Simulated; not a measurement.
Cr2O3:
```xyz
10
Lattice="2.4689 1.4254 4.6024 -2.4689 1.4254 4.6024 0.0000 -2.8508 4.6024" Properties=species:S:1:pos:R:3 pbc="T T T"
Cr     0.0000     0.0000     9.0404
Cr     0.0000     0.0000     4.7669
Cr     0.0000     0.0000    11.6705
Cr     0.0000     0.0000     2.1367
O     -1.6999    -0.0935     5.7530
O      1.6999     0.0935     8.0542
O      0.7690     1.5189     5.7530
O     -0.7690    -1.5189     8.0542
O      0.9309    -1.4254     5.7530
O     -0.9309     1.4254     8.0542
```
The run started spin-polarised and ended antiferromagnetic.

Relaxed with PBE.

### Question
Which orbitals make up the states near the band edges at the PBE level (PAW)?

### Answer
Top 1 eV of the valence band: Cr 3d 81 %, O 2p 17 %. Bottom 1 eV of the conduction band: Cr 3d 85 %, O 2p 10 %. Projections are on Löwdin-orthogonalised atomic valence shells; empty p or d shells of many metals are not among them.

### Question
Tabulate the density of states.

### Answer
States/eV per cell of 10 atoms, in 0.25 eV bins, energy from the valence-band maximum.

```
E (eV)  total  Cr 3d  O 2p  O 2s
------  -----  -----  ----  ----
-7.35    0.00   0.00  0.00  0.00
-7.10    0.45   0.09  0.33  0.00
-6.85    4.75   1.01  3.41  0.02
-6.60   10.57   2.21  7.61  0.08
-6.35    7.18   1.51  5.23  0.06
-6.10    8.03   1.76  5.94  0.06
-5.85    7.67   1.85  5.57  0.04
-5.60    9.10   2.29  6.53  0.05
-5.35    9.31   2.39  6.64  0.06
-5.10   10.89   2.98  7.67  0.05
-4.85   11.37   3.17  7.98  0.05
-4.60    5.07   1.12  3.81  0.04
-4.35    6.20   1.10  4.88  0.07
-4.10    5.59   0.98  4.42  0.06
-3.85    8.60   1.38  6.98  0.07
-3.60    8.56   1.12  7.21  0.05
-3.35    8.41   1.10  7.10  0.06
-3.10    7.66   0.99  6.51  0.05
-2.85    6.82   0.84  5.86  0.03
-2.60    7.48   0.83  6.53  0.02
-2.35    0.29   0.03  0.26  0.00
-2.10    0.00   0.00  0.00  0.00
-1.85    0.00   0.00  0.00  0.00
-1.60    0.00   0.00  0.00  0.00
-1.35    0.00   0.00  0.00  0.00
-1.10    4.20   3.72  0.43  0.02
-0.85   10.43   8.98  1.26  0.04
-0.60    6.97   5.74  1.08  0.03
-0.35   11.65   9.24  2.07  0.07
-0.10   14.74  11.24  2.99  0.06
0.15     0.00   0.00  0.00  0.00
0.40     0.00   0.00  0.00  0.00
0.65     0.00   0.00  0.00  0.00
0.90     0.00   0.00  0.00  0.00
1.15     0.00   0.00  0.00  0.00
1.40     0.00   0.00  0.00  0.00
1.65     7.01   5.69  0.82  0.35
1.90    10.63   8.78  1.23  0.41
2.15    13.11  11.38  1.20  0.29
2.40    13.40  11.71  1.17  0.28
2.65    11.37   9.48  1.39  0.24
2.90     9.50   7.37  1.66  0.20
3.15     8.74   6.13  2.11  0.27
3.40     6.87   4.68  1.78  0.23
3.65     9.47   6.66  2.21  0.36
3.90     6.74   4.64  1.67  0.25
4.15     6.06   4.15  1.56  0.20
4.40     4.48   3.04  1.25  0.09
4.65     4.37   2.92  1.31  0.03
4.90     0.25   0.17  0.08  0.00
5.15     0.00   0.00  0.00  0.00
5.40     0.01   0.00  0.00  0.00
5.65     0.10   0.00  0.00  0.04
5.90     0.17   0.00  0.01  0.06
6.15     0.22   0.00  0.01  0.07
6.40     0.28   0.00  0.02  0.08
```

Space group R-3c (corundum). The PBE relaxation kept the symmetry of its start, as lowered by the spin order. The final state is antiferromagnetic, chosen from 5 collinear starts compared on coarse meshes (ties went to the first, and starts can fall back to one state), not a proven ground state. Textbook magnetic order: antiferromagnetic. No Hubbard U is applied.

Potentials: the later of the program's two PAW sets.
